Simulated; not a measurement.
A starting guess for B$_{2}$O$_{3}$:

```xyz
10
Lattice="4.2698 0.0000 0.0000 -2.1349 3.6977 0.0000 0.0000 0.0000 6.2000" Properties=species:S:1:pos:R:3 pbc="T T T"
O      3.4897     1.1140     1.5500
B      2.1349     1.2326     1.5500
B      0.0000     0.0000     1.5500
O      1.5601     2.4652     1.5500
O      1.3548     0.1185     1.5500
O     -0.7801     3.5792     4.6500
B      0.0000     0.0000     4.6500
B      0.0000     2.4652     4.6500
O     -0.5748     1.2326     4.6500
O      1.3548     2.5837     4.6500
```

**Question.** What pressure and largest force component does PBE+D3(BJ) (plane waves, PAW) find here?

**Answer.** 8.3 GPa and 0.12 eV/Å.

**Question.** Cell and atoms are relaxed under the start's symmetry. What changes?

**Answer.** The volume grows by 13.5 % and the energy changes by -21 meV/atom; space group P-62c. Structure at the end of this first relaxation, on a 7×7×4 k-mesh:
```xyz
10
Lattice="4.3863 0.0000 0.0000 -2.1932 3.7987 0.0000 0.0000 0.0000 6.6688" Properties=species:S:1:pos:R:3 pbc="T T T"
O      3.5556     1.0925     1.6672
B      2.1932     1.2662     1.6672
B      0.0000     0.0000     1.6672
O      1.6624     2.5330     1.6672
O      1.3615     0.1732     1.6672
O     -0.8316     3.6255     5.0016
B      0.0000     0.0000     5.0016
B      0.0000     2.5325     5.0016
O     -0.5308     1.2657     5.0016
O      1.3624     2.7061     5.0016
```

The start of the workflow was typed in or built on a structure type; neither database checked (COD, Materials Project) lists it. COD files the formula under space group No. 144, 152. Whether it is the stable phase at ambient conditions was not checked. The cell was relaxed with PBE+D3(BJ) under the symmetry of its start; its stability against distortions is not shown here.

Potentials: the earlier of the program's two PAW sets.
